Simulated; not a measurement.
## CrB-type RaGe

Method: PBE, scalar-relativistic; no spin polarisation; PAW, 600 eV, Γ-centred 8×8×8 mesh, 0.05 eV Gaussian smearing; PAW files: the program's generated set soft_2.

```cif
data_structure
_symmetry_space_group_name_H-M 'P 1'
_symmetry_Int_Tables_number 1
_cell_length_a 6.8892
_cell_length_b 6.8892
_cell_length_c 4.4155
_cell_angle_alpha 90.000
_cell_angle_beta 90.000
_cell_angle_gamma 135.910
_cell_volume 145.81
loop_
_atom_site_label
_atom_site_type_symbol
_atom_site_fract_x
_atom_site_fract_y
_atom_site_fract_z
_atom_site_occupancy
Ra1 Ra 0.86246 0.13754 0.25000 1
Ra2 Ra 0.13754 0.86246 0.75000 1
Ge1 Ge 0.56137 0.43863 0.25000 1
Ge2 Ge 0.43863 0.56137 0.75000 1
```

This is a trial structure made by placing the elements on a prototype's sites, so it needn't be the stable form.

The pressure at this geometry is 0.0 GPa.

**Question.** Which orbitals carry the states at the Fermi level, and how many states are there?

**Answer.** Within 0.1 eV of it: Ge 4p 67 %, Ra 7s 22 %, Ge 4s 10 % (shares among the projected shells, which hold 65 % of the states there). The density of states at the Fermi level is about 1.3 states/eV per cell, averaged over 0.3 eV.

Density of states (tetrahedra, averaged over 0.5 eV; states/eV per cell of 4 atoms; energy in eV from the Fermi level):

| E (eV) | DOS |
| --- | --- |
| -6.60 | 0.74 |
| -6.10 | 1.44 |
| -5.60 | 0.55 |
| -5.10 | 0.00 |
| -4.60 | 0.00 |
| -4.10 | 0.00 |
| -3.60 | 0.00 |
| -3.10 | 0.57 |
| -2.60 | 2.25 |
| -2.10 | 3.51 |
| -1.60 | 1.98 |
| -1.10 | 3.85 |
| -0.60 | 2.84 |
| -0.10 | 1.36 |
| 0.40 | 2.82 |
| 0.90 | 4.04 |
| 1.40 | 2.58 |
| 1.90 | 2.92 |
| 2.40 | 3.97 |
| 2.90 | 3.76 |

 Spin–orbit coupling, which matters for such heavy elements, is left out.

Time and hardware: the PBE single point behind this (4 atoms in its input) took 2.1 min (wall time) on 2 threads (processor not recorded). The program was a development build.
